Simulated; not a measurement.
SiC (rock salt, Fm-3m) at seven volumes, plane-wave PAW PBEsol, scaled uniformly. One row is withheld.

```
V (Å³/atom)  P (GPa)
-----------  -------
7.463          29.87
7.709          18.39
7.956           8.47
8.202           0.02
8.448              ?
8.694         -13.02
8.940         -18.28
```

### Question
Fit the shown pressures and predict the withheld one.

### Answer
Third-order Birch–Murnaghan: P = (3/2)B₀(x^(7/2) − x^(5/2))[1 + (3/4)(B′ − 4)(x − 1)] with x = (V₀/V)^(2/3). Least squares on the six rows gives V₀ = 8.205 Å³/atom, B₀ = 256.4 GPa, B′ = 4.35. At V = 8.448, x = 0.9807 and P = -7.02 GPa. The run itself gave -7.26 GPa.

This is a known high-pressure phase of the composition, computed here at zero temperature and at pressures below those at which it forms. The PBEsol relaxation kept the symmetry of its start; whether a distortion lowers the energy is not shown. Its formation energy is positive at this level, so at zero pressure it is unstable against separation into the elements.

Potentials: the later of the program's two PAW sets.
